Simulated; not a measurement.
Co3Mo:
```
Co3Mo
1.0
    3.56135     0.00000     0.00000
    0.00000     3.56135     0.00000
    0.00000     0.00000     3.56135
Co Mo
3 1
Cartesian
  0.00000   1.78068   1.78068
  1.78068   1.78068   0.00000
  1.78068   0.00000   1.78068
  0.00000   0.00000   0.00000
```
The run is spin-polarised; directions of the spins, atom by atom: ↑ ↑ ↑ ↓.

Relaxed with r²SCAN. Special points in fractions of this cell's reciprocal vectors: Γ (0.000, 0.000, 0.000); X (0.000, 0.500, 0.000); M (0.500, 0.500, 0.000); R (0.500, 0.500, 0.500).

Problem. List the band energies nearest the Fermi level at these points for plane-wave PAW r²SCAN.

Solution. In eV from the Fermi level; about four levels below and three above (degenerate sets whole), none deeper than 8.9 eV; points with the same levels are listed once.

| k | below | above |
|---|---|---|
| Γ ↑ | -0.44 -0.34 -0.34 -0.34 | 1.46 1.46 2.56 2.56 2.56 |
| X ↑ | -0.69 -0.54 -0.54 -0.34 | 0.64 1.07 2.43 |
| M ↑ | -1.59 -1.59 -1.40 -1.39 | 0.05 0.05 0.62 |
| R ↑ | -0.70 -0.50 -0.50 -0.50 | 0.41 0.41 0.41 |
| Γ ↓ | -1.63 -1.63 -1.63 -0.56 -0.56 | 0.30 1.04 1.04 1.04 |
| X ↓ | -0.92 -0.73 -0.73 -0.29 | 0.07 0.07 0.85 |
| M ↓ | -1.30 -1.30 -1.18 -0.89 -0.11 | 0.36 0.63 0.63 |
| R ↓ | -1.83 -1.83 -1.83 -0.86 | 0.18 0.18 0.18 |

Space group Pm-3m (Cu3Au type). A made-up cell: these elements were put on the sites of a structure type; the Crystallography Open Database copy checked does not list it. COD files the formula under space group No. 194. Its standing as an ambient phase is unchecked. The cell was relaxed with r²SCAN under the cubic symmetry of its start, which this spin order keeps; whether a distortion lowers the energy is not shown. The final state is ferrimagnetic, chosen from 4 collinear starts compared on coarse meshes (ties went to the first, and starts can fall back to one state), not a proven ground state. Its formation energy is positive at this level, so the cell may be metastable or incomplete. Other orbital occupations within this spin state were not tried. Scalar-relativistic: spin–orbit coupling is off unless named, which matters more the heavier the elements.

Potentials: the earlier of the program's two PAW sets.
